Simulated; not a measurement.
# ThAu2 in the AlB2-type structure

Level of theory: DFT, HSE06, scalar-relativistic, no spin polarisation; plane waves to 420 eV with PAW datasets, 6×6×6 k-mesh, Gaussian smearing of 0.05 eV; PAW files: the program's generated set soft_2.

```cif
data_structure
_symmetry_space_group_name_H-M 'P6/mmm'
_symmetry_Int_Tables_number 191
_cell_length_a 4.7829
_cell_length_b 4.7829
_cell_length_c 3.4250
_cell_angle_alpha 90.000
_cell_angle_beta 90.000
_cell_angle_gamma 120.000
_cell_volume 67.86
loop_
_atom_site_label
_atom_site_type_symbol
_atom_site_symmetry_multiplicity
_atom_site_Wyckoff_symbol
_atom_site_fract_x
_atom_site_fract_y
_atom_site_fract_z
_atom_site_occupancy
Th1 Th 1 a 0.00000 0.00000 0.00000 1
Au1 Au 2 d 0.33333 0.66667 0.50000 1
```

The start was a prototype's sites filled with these elements; the Crystallography Open Database holds the compound in this structure.

The volume is at zero pressure for this level.

The run used a cell of 3 atoms; the mesh refers to it.

| Item | Value |
| --- | --- |
| Volume | 22.62 Å³/atom |
| f electrons (orthogonalised atomic orbitals) | Th 0.42 |

(1) Estimate the bulk modulus (Birch–Murnaghan) at this level of theory (HSE06).

(2) Estimate the band gap at this level of theory (HSE06).

Answers:

(1) 110 GPa.

(2) zero (metallic).

**The experiment.** The Crystallography Open Database holds a cell as deposited of hexagonal ThAu2 (space group P6/mmm), temperature not stated (1986, doi:10.1016/0022-5088(86)90497-2): a, c = 4.747, 3.421 Å, 22.25 Å³/atom.

**Comparison.** The computed cell (4.783, 3.425 Å, 22.62 Å³/atom) differs from the database's by +1.6 % in volume, about +0.5 % in length. The static lattice lacks zero-point motion and thermal expansion, roughly 0.5 to 1.3 % in volume at 300 K (room temperature assumed) by Grüneisen's rule, γ·3k_BT/(B0·V0) with γ of 1 to 2.5, so this level's own overestimate is larger than the figure, nearer 2.1 to 2.9 %. Spin–orbit coupling, left out, also moves the volume of such heavy elements' compounds.

The equation of state has an unusual shape (B0′ outside 2.8 to 7.5), so B0 is less sure. For elements this heavy, spin–orbit coupling would shift levels and gaps; it isn't included here. Pressures of hybrids are less tightly converged. For a metal under a hybrid functional this mesh is coarse.

Wall-clock times with 3 atoms in the input, where recorded: HSE06 fixed-volume relaxation (4 runs), 90 s to 2.2 min each; HSE06 single point, 6.1 min. They ran on 4 threads of Arm Neoverse V2. Launch command: `dft run input.yaml --threads 4 --pin off --max-ram 8192MiB --backend cpu --events-out ev --progress --plain --runs-dir out`. This isn't a like-for-like benchmark. The hosts were shared, and the program was a development build.
